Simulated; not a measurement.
Ge2BN:
```cif
data_B3Ge6N3
_chemical_formula_sum 'B3 N3 Ge6'
_space_group_name_H-M_alt 'R3m :H'
_space_group_IT_number 160
_space_group_name_Hall 'R 3 -2"'
_cell_length_a 3.30629
_cell_length_b 3.30629
_cell_length_c 16.31314
_cell_angle_alpha 90.000
_cell_angle_beta 90.000
_cell_angle_gamma 120.000
loop_
_atom_site_label
_atom_site_type_symbol
_atom_site_symmetry_multiplicity
_atom_site_Wyckoff_symbol
_atom_site_fract_x
_atom_site_fract_y
_atom_site_fract_z
_atom_site_occupancy
B1 B 3 a 0.00000 0.00000 0.01399 1
N1 N 3 a 0.00000 0.00000 0.10920 1
Ge1 Ge 3 a 0.00000 0.00000 0.48919 1
Ge2 Ge 3 a 0.00000 0.00000 0.63765 1
```
(The calculation used a cell of 4 atoms; values per cell refer to that cell.)

Relaxed at zero pressure with LDA (plane waves, PAW).

Q: The volume is raised by 3 % and shape and atoms relax at that volume. What pressure results, and how do the axes share the change?

A: -3.3 GPa; a 1.0 %, b 1.0 %, c 0.9 %; the energy rises by 4 meV/atom.

Q: Give the new structure.

A: 
Space group R3m, hexagonal axes (No. 160); a = b = 3.3404 Å, c = 16.4616 Å, α = β = 90.00°, γ = 120.00°

| atom | site | symmetry | x | y | z |
|---|---|---|---|---|---|
| B | 3a | 3m | 0.0000 | 0.0000 | 0.9857 |
| N | 3a | 3m | 0.0000 | 0.0000 | 0.8913 |
| Ge | 3a | 3m | 0.0000 | 0.0000 | 0.5111 |
| Ge | 3a | 3m | 0.0000 | 0.0000 | 0.3619 |

The phase is kept; no other phase was compared at this pressure.

The start of the workflow was typed in or built on a structure type; neither database checked (COD, Materials Project) lists it. Its standing as an ambient phase is unchecked. The cell was relaxed with LDA under the symmetry of its start; whether a distortion lowers the energy is not shown. Its formation energy is positive at this level, so the cell may be metastable or incomplete.

Potentials: the earlier of the program's two PAW sets. The files were generated under PBE; for other functionals the program regenerates the frozen cores, and for LDA and PBEsol the local potential too.
